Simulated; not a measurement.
The relaxed structure here is a generated cell of Fe: the first start was made by placing the elements on the sites of a structure type, and the end was not matched to a known phase here, so it may be hypothetical. Known forms of Fe include space group No. 229.

A relaxed structure of Fe. Space group Pm-3m (No. 221), simple cubic type. Method: r2SCAN (plane waves to 500 eV, PAW, scalar-relativistic).

```cif
data_Fe
_chemical_formula_sum 'Fe1'
_space_group_name_H-M_alt 'Pm-3m'
_space_group_IT_number 221
_space_group_name_Hall '-P 4 2 3'
_cell_length_a 2.41423
_cell_length_b 2.41423
_cell_length_c 2.41423
_cell_angle_alpha 90.000
_cell_angle_beta 90.000
_cell_angle_gamma 90.000
loop_
_atom_site_label
_atom_site_type_symbol
_atom_site_symmetry_multiplicity
_atom_site_Wyckoff_symbol
_atom_site_fract_x
_atom_site_fract_y
_atom_site_fract_z
_atom_site_occupancy
Fe1 Fe 1 a 0.00000 0.00000 0.00000 1
```

```yaml
volume_per_atom: 14.07 Å³
density: 6.59 g/cm³
band_gap: zero (metallic)
Density of states at the Fermi level: about 1.1 states/eV/atom (0.05 eV Fermi–Dirac broadening, 19×19×19 k-mesh)
magnetic_moment: net 2.91 μB/atom, ferromagnetic
shortest_distances: Fe–Fe 2.41 Å
k-mesh: 19×19×19
```

Spin state reached: ferromagnetic (net 2.91 μB/atom), from parallel starting moments; other spin orders were not run from this start. r2SCAN tends to overstate moments in metals.

The run could not lose the symmetry of its start, so the end can be a saddle point.
